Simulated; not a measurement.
NaYS2:
```cif
data_Na3S6Y3
_chemical_formula_sum 'Na3 Y3 S6'
_space_group_name_H-M_alt 'R-3m :H'
_space_group_IT_number 166
_space_group_name_Hall '-R 3 2"'
_cell_length_a 3.97557
_cell_length_b 3.97557
_cell_length_c 19.85849
_cell_angle_alpha 90.000
_cell_angle_beta 90.000
_cell_angle_gamma 120.000
loop_
_atom_site_label
_atom_site_type_symbol
_atom_site_symmetry_multiplicity
_atom_site_Wyckoff_symbol
_atom_site_fract_x
_atom_site_fract_y
_atom_site_fract_z
_atom_site_occupancy
Na1 Na 3 a 0.00000 0.00000 0.00000 1
Y1 Y 3 b 0.00000 0.00000 0.50000 1
S1 S 6 c 0.00000 0.00000 0.24282 1
```
(The calculation used a cell of 4 atoms; values per cell refer to that cell.)

Relaxed with r²SCAN. 

**Question.** HSE06 on this cell (PAW) gives a gap of 3.27 eV. What does r²SCAN give?

**Answer.** 2.71 eV.

Cost on shared cores: the r²SCAN run (SCF on a 8×8×8 mesh, then bands and DOS) about 110 core-seconds (a rough figure), the HSE06 run (SCF on 6×6×6, then a few points) around 7 core-minutes (rough); the tasks are unlike.

The workflow started from a Materials Project entry (that database holds measured and hypothetical structures alike); the Crystallography Open Database files this formula in space group No. 166, but the cells were not matched. Its standing as an ambient phase is unchecked. The cell was relaxed with r²SCAN under the symmetry of its start; its stability against distortions is not shown here. No spin polarisation was allowed. Spin–orbit coupling is left out wherever it is not named.

Potentials: the later of the program's two PAW sets.

The program is a plane-wave DFT code.
